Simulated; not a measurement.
Input:

Input:
```yaml
crystal:
  lattice:
    - [3.8548115019, 0.0, 0.0]
    - [0.0, 3.8548115019, 0.0]
    - [0.0, 0.0, 3.8548115019]
  atoms:
    - { symbol: Sr, position: [0.0, 0.0, 0.0] }
    - { symbol: Ti, position: [0.5, 0.5, 0.5] }
    - { symbol: O, position: [0.5, 0.0, 0.5] }
    - { symbol: O, position: [0.0, 0.5, 0.5] }
    - { symbol: O, position: [0.5, 0.5, 0.0] }
kpoints:
  mp_grid: { grid: [7, 7, 7] }
hamiltonian:
  xc: lda
  pseudopotentials: { paw: { folder: ./paw }, kind: paw }
scf:
  occupations: { method: fixed }
phonons:
  method: dfpt
  response_accuracy: low
  eigenvectors: true
  rigid_motions: translations
  dielectric: true
  raman: true
```

Output (shortened):

```
Pseudopotential: Sr, paw, valence charge 10
Pseudopotential: Ti, paw, valence charge 12
Pseudopotential: O, paw, valence charge 6
Functional definition: SPW92
Crystal: 5 atoms, lattice volume = 57.281 Å³
Basis set: ecut = 420 eV, 1141 PW (Γ), exchange–correlation on 54×54×54 points (8 copies of the dense FFT grid, shifted against one another)
Bands: 25, of which v1, the nominal top of the filled ones, is band 20 counted from 1 (19 counted from 0)
Symmetry: 48 space group operations
k-points: 100 of 343 (irreducible under 2 space group operations, time reversal used)
SCF iter   1: F=—  HF=-7569.740462 eV  |F-HF|=—  |Δ(HF+E_count)|=         —  Δρ=5.14e-2  dr2=1.29e0  ethr=3.10e-3  ⟨swp⟩=4.6  Hψ=10470  notcnv=0  defer=228
preconditioner: auto → Resta (q_TF=auto, 2.570 Å⁻¹)
SCF iter   2: F=—  HF=-7569.528704 eV  |F-HF|=—  |Δ(HF+E_count)|=   2.12e-1  Δρ=2.60e-2  dr2=3.64e-1  ethr=3.10e-3  ⟨swp⟩=2.0  Hψ=3682  notcnv=0  defer=135
SCF iter   3: F=—  HF=-7569.453961 eV  |F-HF|=—  |Δ(HF+E_count)|=   7.47e-2  Δρ=5.44e-3  dr2=1.22e-2  ethr=9.11e-4  ⟨swp⟩=2.0  Hψ=4509  notcnv=0  defer=212
SCF iter   4: F=—  HF=-7569.453908 eV  |F-HF|=—  |Δ(HF+E_count)|=   5.36e-5  Δρ=1.58e-3  dr2=9.51e-4  ethr=3.04e-5  ⟨swp⟩=2.1  Hψ=3856  notcnv=0  defer=276
SCF iter   5: F=—  HF=-7569.453927 eV  |F-HF|=—  |Δ(HF+E_count)|=   1.94e-5  Δρ=7.52e-4  dr2=2.81e-4  ethr=2.38e-6  ⟨swp⟩=2.1  Hψ=4259  notcnv=0  defer=281
SCF iter   6: F=—  HF=-7569.453888 eV  |F-HF|=—  |Δ(HF+E_count)|=   3.89e-5  Δρ=3.45e-4  dr2=5.93e-5  ethr=7.02e-7  ⟨swp⟩=2.1  Hψ=4086  notcnv=0  defer=284
SCF iter   7: F=—  HF=-7569.453877 eV  |F-HF|=—  |Δ(HF+E_count)|=   1.15e-5  Δρ=6.19e-5  dr2=1.54e-6  ethr=1.48e-7  ⟨swp⟩=2.3  Hψ=3350  notcnv=0  defer=155
SCF iter   8: F=—  HF=-7569.453880 eV  |F-HF|=—  |Δ(HF+E_count)|=   3.32e-6  Δρ=1.80e-5  dr2=1.46e-7  ethr=3.86e-9  ⟨swp⟩=1.9  Hψ=3574  notcnv=0  defer=115
SCF iter  10: F=-7569.453880 eV  HF=-7569.453880 eV  |F-HF|=3.09e-11  |Δ(HF+E_count)|=  5.26e-10  Δρ=2.60e-7  dr2=4.63e-11  ethr=1.00e-12  ⟨swp⟩=14.0  Hψ=20153  notcnv=0
SCF 1 converged in 10 iterations: F = -7569.453880 eV  dr2 = 4.63e-11
NSCF: frozen V_eff on 7 k-points
DFPT response loops at Γ: preconditioner auto → none (the input reference at scf.mixing.eps_inf says where Resta's filter doesn't serve); β = 0.50 …
── the response to a field inside a basis, on 8×8×8 k-points: an SCF that follows is theirs, and a resumed run solves both again ──
Crystal: 5 atoms, lattice volume = 57.281 Å³
Bands: 21, of which v1, the nominal top of the filled ones, is band 20 counted from 1 (19 counted from 0)
k-points: 20
SCF iter   1: F=—  HF=-7569.447417 eV  |F-HF|=—  |Δ(HF+E_count)|=         —  Δρ=3.80e-4  dr2=1.74e-5  ethr=1.00e-1
preconditioner: auto → Resta (q_TF=auto, 2.570 Å⁻¹)
SCF iter   2: F=—  HF=-7569.447412 eV  |F-HF|=—  |Δ(HF+E_count)|=   4.93e-6  Δρ=1.65e-4  dr2=6.66e-6  ethr=4.35e-8
SCF iter   3: F=—  HF=-7569.447411 eV  |F-HF|=—  |Δ(HF+E_count)|=   1.07e-6  Δρ=8.38e-5  dr2=1.08e-6  ethr=1.66e-8
SCF iter   4: F=—  HF=-7569.447411 eV  |F-HF|=—  |Δ(HF+E_count)|=   2.35e-7  Δρ=1.19e-5  dr2=5.58e-8  ethr=2.71e-9
SCF iter   5: F=—  HF=-7569.447411 eV  |F-HF|=—  |Δ(HF+E_count)|=   8.31e-9  Δρ=2.71e-6  dr2=4.88e-9  ethr=1.40e-10
SCF iter   6: F=—  HF=-7569.447411 eV  |F-HF|=—  |Δ(HF+E_count)|=   1.11e-9  Δρ=5.36e-7  dr2=1.69e-10  ethr=1.22e-11
SCF iter   7: F=-7569.447411 eV  HF=-7569.447411 eV  |F-HF|=0.00e0  |Δ(HF+E_count)|=  4.82e-11  Δρ=8.54e-8  dr2=5.28e-12  ethr=1.00e-12
SCF 1 converged in 7 iterations: F = -7569.447411 eV  dr2 = 5.28e-12
DFPT response loops at Γ: mixed as the last ones told, above
DFPT response loops at Γ: mixed as the last ones told, above
SCF converged after 10 iterations
Free energy (F): -7569.453880 eV
Harris-Foulkes:  -7569.453880 eV  (|F-HF|=3.09e-11)
Internal energy: -7569.453880 eV  (E = F + TS)
E sigma→0 (E₀):  -7569.453880 eV
Fermi energy:    10.063207 eV
--- Per-component energies (eV) ---
  E_band       = -193.343269
  E_kinetic    = 1021.102780
  E_local      = -2412.091759  (includes V_loc(G=0)·N_el)
  E_nonlocal   = 461.887914
  E_hartree    = 831.605864
  E_xc         = -504.289133
  E_vxc        = -577.915876  (∫ρ·V_xc dr)
  E_paw        = -4039.636605  (= ΣΔE_a)
  E_vpaw       = -349.540185  (= ΣTr[D̂ρ^β])
  E_aug_tail   = 0.002344  (compensation charges beyond the density's cutoff)
  E_ewald      = -2928.946135
  E_core_change = 0.910850  (= ΣΔE_core)
  E_smearing   =  0.000000  (= −TS)
  E_closure    = 0.000000  (closes the sum)
  Σ components = -7569.453880   (vs F -7569.453880, Δ=0.00e0)
  [band-id]    e_kinetic+e_local+e_nonlocal+2·e_hartree+e_vxc+e_vpaw+e_augmentation_tail = -193.343055   (vs E_band -193.343269, Δ=2.15e-4)
--- Band table (eV; the first three rows and the last of 100) ---
  k-point 0: bands = ["-45.4849", "-22.2634", "-22.1045", "-22.1045", "-22.1045", "-7.1349", "-6.0867", "-6.0867", "-4.3102", "-4.3102", "-4.3102", "7.2760", "7.2760", "7.2760", "8.8814", "8.8814", "8.8814", "9.8194", "9.8194", "9.8194", "11.9897", "11.9897", …
  k-point 1: bands = ["-45.4847", "-22.2812", "-22.1037", "-22.1037", "-22.0969", "-7.1540", "-6.0844", "-6.0777", "-4.2993", "-4.2993", "-4.1493", "6.9940", "7.2523", "7.2523", "8.6009", "8.6009", "8.6855", "9.1945", "9.6907", "9.6907", "12.0243", "12.4782", …
  k-point 2: bands = ["-45.4841", "-22.3193", "-22.1020", "-22.1020", "-22.0812", "-7.2754", "-6.0571", "-5.9253", "-4.2745", "-4.2745", "-3.8466", "6.3281", "7.2057", "7.2057", "8.0701", "8.0701", "8.1927", "8.2964", "9.5251", "9.5251", "12.1047", "13.3748", …
  k-point 99: bands = ["-45.4823", "-22.2351", "-22.1809", "-22.1526", "-22.1127", "-6.5060", "-6.1451", "-5.9954", "-4.2909", "-3.9454", "-3.8961", "5.4792", "5.6178", "5.8817", "6.8272", "6.8758", "7.8350", "8.8714", "8.9221", "9.9694", "14.1227", …
--- Phonons (Γ-DFPT): 4 representative perturbations + reference, on 100 of 343 k-points (Σ response iterations 12) ---
  ASR residual: 3.040e-4 → 0.000e0 eV/Å²; symmetrization residual: 1.168e-4 eV/Å²
  ASR residual per site (eV/Å²): 3.04e-4 5.90e-5 2.86e-4 2.86e-4 2.86e-4
  Γ frequencies (cm⁻¹): -21.82 -21.82 -21.82 0.00 0.00 0.00 167.69 167.69 167.69 225.14 225.14 225.14 556.52 556.52 556.52
  ε∞ (high-frequency dielectric tensor):
        6.302514     0.000000     0.000000
        0.000000     6.302514     0.000000
        0.000000     0.000000     6.302514
  ε⁰ (static dielectric tensor): not given — an optical mode at Γ is not stable, and the ionic part, a sum over the modes at Γ, is formed only where all of …
  softest optical mode at Γ: -21.82 cm⁻¹; the repairs (sum rule, projections) moved no ω² at Γ by more than (5.88 cm⁻¹)²
  Born effective charges Z* (e; rows j = field, columns β = displacement):
    site 0:
         2.55591    0.00000    0.00000
         0.00000    2.55591    0.00000
         0.00000    0.00000    2.55591
    site 1:
         7.32366    0.00000    0.00000
         0.00000    7.32366    0.00000
         0.00000    0.00000    7.32366
    site 2:
        -2.05935    0.00000    0.00000
         0.00000   -5.76087    0.00000
         0.00000    0.00000   -2.05935
    site 3:
        -5.76087    0.00000    0.00000
         0.00000   -2.05935    0.00000
         0.00000    0.00000   -2.05935
    site 4:
        -2.05935    0.00000    0.00000
         0.00000   -2.05935    0.00000
         0.00000    0.00000   -5.76087
  Z* charge neutrality: 1.516e-4 e pre-enforcement
  solved inside a basis spanned on kpoints, on 8×8×8 k-points transformed towards the longest dipole: ε∞ is read to err by 1.8e-2, Z* by 2.4e-2 e (field_mesh …
  Raman tensors (in the event stream and the table raman_tensors.tsv) …
  optical modes at Γ without the LO–TO term, one row a degenerate level:
      ω (cm⁻¹)  modes    IR ((D/Å)²/amu)  static Raman (Å⁴/amu)  depolarisation
        -21.82      3           192.8352                 0.0000               —
        167.69      3            14.6173                 0.0000               —
        225.14      3             0.0000                 0.0000               —
        556.52      3            55.5255                 0.0000               —
  optical modes at Γ + LO–TO along q̂ = [1.0000, 0.0000, 0.0000]:
      ω (cm⁻¹)  modes    IR ((D/Å)²/amu)  static Raman (Å⁴/amu)  depolarisation
        -21.82      2           128.5568                 0.0000               —
        160.96      1             0.0263                 0.0000               —
        167.69      2             9.7449                 0.0000               —
        225.14      3             0.0000                 0.0000               —
        450.91      1             8.5742                 0.0000               —
        556.52      2            37.0170                 0.0000               —
        791.21      1            79.0588                 0.0000               —
  optical modes at Γ + LO–TO along q̂ = [0.0000, 1.0000, 0.0000]:
      ω (cm⁻¹)  modes    IR ((D/Å)²/amu)  static Raman (Å⁴/amu)  depolarisation
        -21.82      2           128.5568                 0.0000               —
        160.96      1             0.0263                 0.0000               —
        167.69      2             9.7449                 0.0000               —
        225.14      3             0.0000                 0.0000               —
        450.91      1             8.5742                 0.0000               —
        556.52      2            37.0170                 0.0000               —
        791.21      1            79.0588                 0.0000               —
  optical modes at Γ + LO–TO along q̂ = [0.0000, 0.0000, 1.0000]:
      ω (cm⁻¹)  modes    IR ((D/Å)²/amu)  static Raman (Å⁴/amu)  depolarisation
        -21.82      2           128.5568                 0.0000               —
        160.96      1             0.0263                 0.0000               —
        167.69      2             9.7449                 0.0000               —
        225.14      3             0.0000                 0.0000               —
        450.91      1             8.5742                 0.0000               —
        556.52      2            37.0170                 0.0000               —
        791.21      1            79.0588                 0.0000               —
```

Cost: about 80 core-seconds (a rough figure) on shared cores.

Space group Pm-3m (cubic perovskite). The cell was relaxed with LDA under the symmetry of its start. At this level the phase is dynamically unstable (imaginary phonons). The run is not spin-polarised. Scalar-relativistic: spin–orbit coupling is off unless named, which matters more the heavier the elements.

Potentials: the earlier of the program's two PAW sets. The files were generated under PBE; for other functionals the program regenerates the frozen cores, and for LDA and PBEsol the local potential too.

The program is a plane-wave DFT code.
